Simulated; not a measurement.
The relaxed structure here is a generated cell of Pd: the first start was made by a random draw of sites in a space group, and the end was not matched to a known phase here, so it may be hypothetical. Known forms of Pd include space group No. 225.

One stationary structure of Pd. These are PBEsol (plane waves to 420 eV, PAW, scalar-relativistic) values and carry that method's errors.

```cif
data_Pd2
_chemical_formula_sum 'Pd2'
_space_group_name_H-M_alt 'P 1'
_space_group_IT_number 1
_cell_length_a 2.72243
_cell_length_b 2.72243
_cell_length_c 4.55557
_cell_angle_alpha 90.000
_cell_angle_beta 90.000
_cell_angle_gamma 120.000
loop_
_space_group_symop_operation_xyz
  'x, y, z'
loop_
_atom_site_label
_atom_site_type_symbol
_atom_site_fract_x
_atom_site_fract_y
_atom_site_fract_z
_atom_site_occupancy
Pd1 Pd 0.66667 0.33333 0.25000 1
Pd2 Pd 0.33333 0.66667 0.75000 1
```

Q: Find the space group and the Wyckoff positions (tolerance 0.01 Å).

A: Space group P6₃/mmc (No. 194); a = b = 2.7224 Å, c = 4.5556 Å, α = β = 90.00°, γ = 120.00°

```json
[
 {"atom": "Pd", "site": "2d", "symmetry": "-6m2", "x": "0.6667", "y": "0.3333", "z": "0.2500"}
]
```

This is the hcp (Mg type).

Q: Give the shortest distances between elements (the closest pairs, up to four, under 3.6 Å).

A: Pd–Pd 2.72 Å.

```yaml
volume_per_atom: 14.62 Å³
density: 12.09 g/cm³
band_gap: zero (metallic)
Density of states at the Fermi level: about 2.6 states/eV/atom (0.05 eV Fermi–Dirac broadening, 20×20×10 k-mesh)
```

No spin polarisation in the result. A magnetic state may lie lower.

The run could not lose the symmetry of its start: the end is stationary, and may be a saddle point rather than a minimum.

It was reached from a disturbed copy of a P6/mmm (No. 191) cell (AFLOW prototype A_hP1_191_a (A_f, as in Sn)), against which it lies -0.26 eV/atom.
